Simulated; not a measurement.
**Bi2Se3 — Bi-209 NMR of the central transition**

Cell: a computed structure from the Materials Project (it need not be an observed phase) whose atoms were relaxed with PBE, the cell held.

```
Bi Se
1.0
     2.09568    1.20994    9.97623
    -2.09568    1.20994    9.97623
     0.00000   -2.41989    9.97623
Bi Se
2 3
Direct
  0.39818 0.39818 0.39818
  0.60182 0.60182 0.60182
  0.00000 0.00000 0.00000
  0.21632 0.21632 0.21632
  0.78368 0.78368 0.78368
```

Sites (sets of like atoms) are named by element and the number of their first atom in this list.

All values are calculated (DFT, LDA, plane waves and PAW, scalar-relativistic, 420 eV cutoff, Γ-centred 8×8×8 k-points, Fermi–Dirac smearing 0.02 eV), not measured.

Bi-209 has I = 9/2 and Q = -516.0 mb (Pyykkö 2018); at 23.5 T its Larmor frequency is ν₀ = 163.6 MHz (from the bare nuclear moment; shielding lowers the observed one by a per cent or two). Only the quadrupole interaction is simulated: positions count from each site's isotropic chemical shift, and J coupling is left out, as are shift anisotropy and dipolar coupling, which fast spinning averages.

Simulated pattern of one Bi site (fast magic-angle spinning, Gaussian broadening 0.01 kHz):

```json
{"offset (kHz)": "-0.3677", "height": "0"}
{"offset (kHz)": "-0.3591", "height": "0"}
{"offset (kHz)": "-0.3504", "height": "3"}
{"offset (kHz)": "-0.3418", "height": "4"}
{"offset (kHz)": "-0.3332", "height": "5"}
{"offset (kHz)": "-0.3245", "height": "4"}
{"offset (kHz)": "-0.3159", "height": "5"}
{"offset (kHz)": "-0.3073", "height": "5"}
{"offset (kHz)": "-0.2986", "height": "5"}
{"offset (kHz)": "-0.2900", "height": "5"}
{"offset (kHz)": "-0.2813", "height": "5"}
{"offset (kHz)": "-0.2727", "height": "5"}
{"offset (kHz)": "-0.2641", "height": "5"}
{"offset (kHz)": "-0.2554", "height": "5"}
{"offset (kHz)": "-0.2468", "height": "6"}
{"offset (kHz)": "-0.2382", "height": "6"}
{"offset (kHz)": "-0.2295", "height": "12"}
{"offset (kHz)": "-0.2209", "height": "66"}
{"offset (kHz)": "-0.2122", "height": "71"}
{"offset (kHz)": "-0.2036", "height": "49"}
{"offset (kHz)": "-0.1950", "height": "42"}
{"offset (kHz)": "-0.1863", "height": "37"}
{"offset (kHz)": "-0.1777", "height": "35"}
{"offset (kHz)": "-0.1691", "height": "33"}
{"offset (kHz)": "-0.1604", "height": "33"}
{"offset (kHz)": "-0.1518", "height": "33"}
{"offset (kHz)": "-0.1432", "height": "32"}
{"offset (kHz)": "-0.1345", "height": "32"}
{"offset (kHz)": "-0.1259", "height": "33"}
{"offset (kHz)": "-0.1172", "height": "34"}
{"offset (kHz)": "-0.1086", "height": "35"}
{"offset (kHz)": "-0.1000", "height": "37"}
{"offset (kHz)": "-0.0913", "height": "40"}
{"offset (kHz)": "-0.0827", "height": "44"}
{"offset (kHz)": "-0.0741", "height": "51"}
{"offset (kHz)": "-0.0654", "height": "64"}
{"offset (kHz)": "-0.0568", "height": "100"}
{"offset (kHz)": "-0.0481", "height": "67"}
{"offset (kHz)": "-0.0395", "height": "4"}
{"offset (kHz)": "-0.0309", "height": "0"}
```

Q: Which |C_Q| and η does the pattern imply?

A: The pattern spans 0.302 kHz before broadening and its centre of gravity is at -0.141 kHz, which fixes P_Q; the places of the horns and steps fix η. That gives P_Q = 4.08 MHz, |C_Q| = 4.08 MHz and η = 0.00. The sign of C_Q can't be read from the pattern.

An axis of threefold or higher order runs through Bi, so V_zz lies along it and η is zero.

Spin–orbit coupling is left out, which by the program's warning shifts gradients at and beside heavy atoms such as Bi by some per cent, and by up to a factor of two. Newer work puts Q(²⁰⁹Bi) near −420 mb, which would lower these couplings by about a fifth. With a gap of 0.3 eV on this mesh, small gradients can still move by 0.1 × 10²¹ V/m² or more as the k-mesh gets denser.

Timing: the run behind this (5 atoms in its input) needed 5 s (wall time) on 4 threads of Intel Xeon 6975P-C (Granite Rapids), with a peak memory of 0.78 GiB. Command: `dft run input.yaml --threads 4 --pin off --max-ram 8192MiB --backend cpu --events-out ev --progress --plain --runs-dir out`. The host was shared, and the program was a development build.
